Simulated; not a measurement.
In plane-wave PAW PBEsol, GaFe3 in the Cu3Au type structure (Pm-3m) relaxes to a = 3.598 Å. Fe has 12 nearest neighbours from 2.54 Å (cuboctahedral); Ga has 12 nearest neighbours from 2.54 Å (cuboctahedral). Against the elements it lies at -0.14 eV/atom, with no fitted shifts.

Electronic character: metallic (no gap). The magnetic state found is ferromagnetic. The net moment is 1.71 μB per atom.

An equation-of-state fit gives a bulk modulus of 188 GPa. The elastic constants imply a Debye temperature near 417 K.

The workflow started from an entry of the Crystallography Open Database (COD). Whether it is the stable phase at ambient conditions was not checked. The cell was relaxed with PBEsol under the symmetry of its start; whether a distortion lowers the energy is not shown. Magnetic state: ferromagnetic, chosen from 4 collinear starts compared on coarse meshes (ties went to the first, and starts can fall back to one state), not a proven ground state. As this level gives no gap, shear constants depend on the k-mesh and smearing (Fermi–Dirac, 0.1 eV here). On the denser mesh and wider smearing of the elastic run this cell carries a stress of 0.4 GPa. The references are the lowest solids computed at this level, not always the standard phases. Spin–orbit coupling is left out wherever it is not named.

Potentials: the later of the program's two PAW sets.
